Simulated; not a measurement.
Method: DFT PBE, scalar-relativistic, plane waves, PAW. Settings: cutoff 420 eV, Γ-centred meshes spaced at most about 0.3 Å⁻¹, and about 0.25 Å⁻¹ or finer for metals (2π included), Gaussian smearing. No spin polarisation.

Each guess is relaxed in cell and atoms at zero pressure, on a coarse mesh first where it starts far from rest and then on a converged one. The steps can't lower the symmetry of the start, but it can rise. Energies are static (0 K, no zero-point motion).

Two unrelaxed guesses for NbCuP₂:

A.

```
CELL_PARAMETERS angstrom
3.25782 0.00000 0.00000
-1.62891 2.82136 0.00000
0.00000 0.00000 6.27516
ATOMIC_POSITIONS crystal
Nb 0.33333 0.66667 0.50000
Cu 0.33333 0.66667 0.00000
P 0.00000 0.00000 0.76244
P 0.00000 0.00000 0.23756
```

B.

```
CELL_PARAMETERS angstrom
3.61706 0.00000 0.00000
0.00000 3.61706 0.00000
0.00000 0.00000 3.89592
ATOMIC_POSITIONS crystal
Nb 0.00000 0.00000 0.50000
Cu 0.00000 0.00000 0.00000
P 0.50000 0.50000 0.00000
P 0.50000 0.50000 0.50000
```

Problem. Where do they end, and which end is lower?

Solution. A ends lower, by 0.67 eV/atom. A: P-6m2 at 14.4 Å³/atom → P-6m2 at 15.3 Å³/atom; B: P4/mmm at 12.7 Å³/atom → P4/mmm at 16.3 Å³/atom. Counting P atoms around Cu and Nb (those within 1.25 times the shortest such distance or 1.15 times the sum of covalent radii), the end of A has Nb 6, Cu 6 and the end of B has Nb 4, Cu 4. End of A. Conventional cell: a = 3.570 Å, c = 5.533 Å. Around Nb lie 6 P at 2.54 Å and 2 Cu at 2.77 Å; Cu is surrounded by 6 P at 2.43 Å and 2 Nb at 2.77 Å; P is surrounded by 3 Cu at 2.43 Å, 3 Nb at 2.54 Å, 1 P at 2.56 Å and 1 P at 2.98 Å. End of B. Conventional cell: a = 3.473 Å, c = 5.399 Å. Nb is surrounded by 4 P at 2.46 Å and 2 Cu at 2.70 Å; Cu is surrounded by 4 P at 2.46 Å and 2 Nb at 2.70 Å; P on its first site is surrounded by 4 Cu at 2.46 Å and 2 P at 2.70 Å; 1 more site not described.

Ends held by symmetry can be saddle points.
